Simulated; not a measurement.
With PBEsol (plane waves, PAW), Cu2Se in the cubic phase (F-43m; Cu on 4c, Cu on 4b, Se on 4a) relaxes to a = 5.692 Å. Cu on 4c has 4 nearest neighbours from 2.46 Å (tetrahedral); Cu on 4b has 6 nearest neighbours from 2.85 Å (octahedral). Its formation energy from the elements is 0.048 eV/atom, with no fitted shifts.

Electronic character: metallic (no gap). Gap from PBEsol with spin–orbit coupling: none (metallic).

The bulk modulus is 106 GPa. The relaxed-ion elastic constants in GPa are C11 = 97.2, C12 = 110, C44 = -24.4. Bader charges are Cu +0.20 to +0.28, Se -0.48 e.

The workflow started from an entry of the Crystallography Open Database (COD). Its standing as an ambient phase is unchecked. The cell was relaxed with PBEsol under the symmetry of its start. At this level the phase is mechanically unstable. No spin polarisation was allowed. As this level gives no gap, shear constants depend on the k-mesh and smearing (Fermi–Dirac, 0.1 eV here). The references are the lowest solids computed at this level, not always the standard phases. Scalar-relativistic: spin–orbit coupling is off unless named, which matters more the heavier the elements.

Potentials: the later of the program's two PAW sets.
